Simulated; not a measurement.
**Calculated with an electronic-structure code: CsGdS₂, relaxation**

The command:

```bash
dft run input.yaml --threads 2 --pin off --max-ram 4096MiB --backend cpu --events-out ev --progress --plain --runs-dir out
```

Input:

```yaml
crystal:
  lattice:
    - [2.080063, 3.602293, 0.000686]
    - [-2.079302, 3.601853, -0.000514]
    - [0.004671, 0.000387, 16.183589]
  atoms:
    - { symbol: Cs, position: [0.334557, 0.333332, 0.24774] }
    - { symbol: Cs, position: [0.657411, 0.665024, 0.748382] }
    - { symbol: Gd, position: [0.998647, 0.989199, 0.003061], spin: 7.0 }
    - { symbol: Gd, position: [0.991432, 0.000184, 0.496526], spin: -7.0 }
    - { symbol: S, position: [0.327633, 0.330746, 0.60068] }
    - { symbol: S, position: [0.667357, 0.672838, 0.097181] }
    - { symbol: S, position: [0.33505, 0.335377, 0.900788] }
    - { symbol: S, position: [0.662477, 0.681437, 0.397025] }
kpoints:
  mp_grid: { grid: [5, 5, 2], shift: [0.0, 0.0, 0.0] }
magnetization:
  spin_polarized: true
scf:
  occupations: { method: fermi_dirac, width: 0.0895 }
  lower_state_search: "off"
hamiltonian:
  pseudopotentials: { kind: paw }
  xc: pbe
  hubbard:
    projectors: all-electron-ortho-atomic
    sites: [{ species: Gd, l: f, u_eff: 6.59 }]
basis:
  ecutwfc: 420
  fft_grid_basis: typed
relax:
  max_steps: 60
  cell: { p_target: 5.0 }
  f_tol: 0.03
output:
  forces: true
  stress: true
  eigenvalues: true
  populations: true
  elf: true
  write_potential: true
  volumetric_format: npy
  dos:
    e_range: [-12, 8]
    de: 0.05
    projected: { site_lists: { Cs: [Cs], Gd: [Gd], S: [S] } }
  write_density: true
  bader: false
checkpoint:
  read: saved_state
```

Origin of the cell: a strained cell with displaced atoms, so it need not be a known compound.

The saved state is a converged single point of the same cell, with its larger moments on Gd3 up, Gd4 down.

Steps («new basis» is an SCF on plane waves selected anew at the same cell):

```csv
step,ΔH (meV/atom),max force component (eV/Å),P (GPa),volume (Å³),SCF iterations,step was
1,0.0,1.412,-1.51,242.47,7,accepted
2,-79.6,0.947,6.75,216.23,10,accepted
3,-95.3,0.060,4.82,219.17,8,accepted
4,-95.5,0.007,5.01,218.14,5,accepted
5,-95.6,0.001,4.99,218.12,5,accepted
6,-95.4,0.001,4.99,218.12,6,new basis
```

Step 1, with forces in eV/Å:

```xyz
8
Lattice="2.080 3.602 0.001 -2.079 3.602 -0.001 0.005 0.000 16.184" Properties=species:S:1:pos:R:3:forces:R:3 pbc="T T T" step=1
Cs    0.004    2.406    4.009   -0.040    0.031   -0.007
Cs   -0.012    4.764   12.112    0.016    0.041    0.172
Gd    0.020    7.160    0.050   -0.054    0.147   -0.732
Gd    2.064    3.572    8.036   -0.008    0.076    0.392
S    -0.003    2.372    9.721   -0.041    0.052   -1.412
S    -0.010    4.828    1.573    0.054   -0.137   -0.492
S     0.004    2.415   14.578   -0.001   -0.052    1.082
S    -0.037    4.841    6.425    0.074   -0.157    0.997
```

Step 2, with forces in eV/Å:

```xyz
8
Lattice="2.008 3.481 0.002 -2.008 3.481 0.003 -0.002 0.012 15.472" Properties=species:S:1:pos:R:3:forces:R:3 pbc="T T T" step=2
Cs   -0.001    2.324    3.855   -0.019    0.007    0.006
Cs   -0.016    4.622   11.592    0.009    0.033   -0.050
Gd    0.009    6.940   -0.035   -0.073    0.164    0.511
Gd    1.989    3.469    7.734   -0.005    0.090   -0.325
S    -0.016    2.313    9.111   -0.021   -0.004    0.947
S    -0.004    4.648    1.418    0.037   -0.080    0.379
S    -0.004    2.338   14.060    0.028   -0.109   -0.906
S    -0.025    4.654    6.308    0.045   -0.100   -0.562
```

Step 3, with forces in eV/Å:

```xyz
8
Lattice="2.013 3.490 0.001 -2.014 3.490 0.001 -0.001 0.003 15.594" Properties=species:S:1:pos:R:3:forces:R:3 pbc="T T T" step=3
Cs   -0.008    2.322    3.882   -0.001    0.000    0.000
Cs   -0.010    4.646   11.679    0.000    0.002    0.000
Gd   -0.006    6.971   -0.016   -0.008    0.017    0.002
Gd    2.003    3.483    7.781    0.000    0.010   -0.001
S    -0.011    2.320    9.260    0.001   -0.005    0.060
S    -0.007    4.648    1.463    0.002   -0.009    0.058
S    -0.008    2.323   14.098    0.003   -0.009   -0.060
S    -0.011    4.649    6.302    0.002   -0.006   -0.059
```

Step 6, with forces in eV/Å:

```xyz
8
Lattice="2.007 3.477 0.000 -2.007 3.477 0.000 0.000 -0.001 15.626" Properties=species:S:1:pos:R:3:forces:R:3 pbc="T T T" step=6
Cs   -0.008    2.311    3.890    0.000    0.000    0.000
Cs   -0.008    4.628   11.703    0.000    0.000    0.000
Gd   -0.009    6.946   -0.017    0.000    0.001    0.001
Gd    1.999    3.469    7.796    0.000    0.001    0.000
S    -0.008    2.310    9.288    0.000   -0.001   -0.001
S    -0.009    4.629    1.474    0.000    0.000   -0.001
S    -0.008    2.310   14.118    0.000   -0.001    0.001
S    -0.008    4.628    6.305    0.000    0.000    0.000
```

* Enthalpy lowered by: 95.4 meV/atom
* Volume change: -10.04 %
* Final pressure: 4.99 GPa
* Relaxation steps listed: 6
* Gap on the mesh: 2.02 eV
* Site moments at the end (small spheres, which read low): Gd3 +7.0, Gd4 -7.0 μB
* Total moment: 0.00 μB

Caveats: no spin-orbit coupling, though heavy elements are present; the magnetic state was chosen at the start cell and may not be the lowest after relaxing.

Time: 5.4 min on 2 threads of Arm Neoverse V1 (shared host), peak memory 1 GiB, from a saved density.
